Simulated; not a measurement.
Method: DFT PBE, scalar-relativistic, plane waves, PAW. Settings: cutoff 420 eV, Γ-centred meshes spaced at most about 0.3 Å⁻¹, and about 0.25 Å⁻¹ or finer for metals (2π included), Gaussian smearing. Spin is collinear in cells that carry moments; the others ran without spin or lost their moments.

All energies are static (0 K, no zero-point motion).

Two forms of YbTlO2 were relaxed alike.

A. (no moments)

```yaml
crystal:
  lattice:
    - [4.50379, 0.00000, 0.00000]
    - [0.00000, 4.50379, 0.00000]
    - [0.00000, 0.00000, 3.27399]
  atoms:
    - { symbol: Yb, position: [0.50000, 0.50000, 0.50000] }
    - { symbol: Tl, position: [0.00000, 0.00000, 0.00000] }
    - { symbol: O, position: [0.50000, 0.00000, 0.00000] }
    - { symbol: O, position: [0.00000, 0.50000, 0.00000] }
```

B. (parallel moments up to 0.2 μB)

```yaml
crystal:
  lattice:
    - [3.34084, 0.00000, 0.00000]
    - [0.00000, 3.34084, 0.00000]
    - [0.00000, 0.00000, 7.76977]
  atoms:
    - { symbol: Yb, position: [0.00000, 0.00000, 0.00000] }
    - { symbol: Tl, position: [0.00000, 0.00000, 0.50000] }
    - { symbol: O, position: [0.50000, 0.50000, 0.00000] }
    - { symbol: O, position: [0.50000, 0.50000, 0.50000] }
```

Question: Which would you expect to be lower, and how large is the difference?

Answer: B is lower, by 33 meV/atom. A has space group P4/mmm (No. 123), 16.6 Å³/atom and no gap on its mesh; B has space group P4/mmm (No. 123), 21.7 Å³/atom and no gap. Counting O atoms around Tl and Yb (those within 1.25 times the shortest such distance or 1.15 times the sum of covalent radii), A has Yb 8, Tl 4 and B has Yb 4, Tl 4. Their magnetic states differ too, which can make part of the margin. The lower one is the more open, so pressure narrows the difference. In A, Yb is surrounded by 8 O at 2.78 Å, 2 Yb at 3.27 Å and 8 Tl at 3.58 Å; Tl is surrounded by 4 O at 2.25 Å, 2 Tl at 3.27 Å and 8 Yb at 3.58 Å; O has 2 Tl at 2.25 Å and 4 Yb at 2.78 Å. In B, around Yb lie 4 O at 2.36 Å; around Tl lie 4 O at 2.36 Å; around O on its first site lie 4 Yb at 2.36 Å; 1 more site not described. Both come from invented guesses. Checks on A: unstable against strain.

These runs have no spin–orbit coupling, which can matter for Tl. In such compounds of Yb a zero gap at this level may well be an artefact, since no Hubbard U is applied. In P4/mmm at 16.6 Å³/atom an odd number of electrons in the primitive cell allows no gap without spin; a larger cell or a magnetic state could open one. The magnetic state reached may not be the lowest. Cells relaxed within their symmetry can be saddle points. Some types were kept out of the candidates beforehand, so the set may lack a known form.
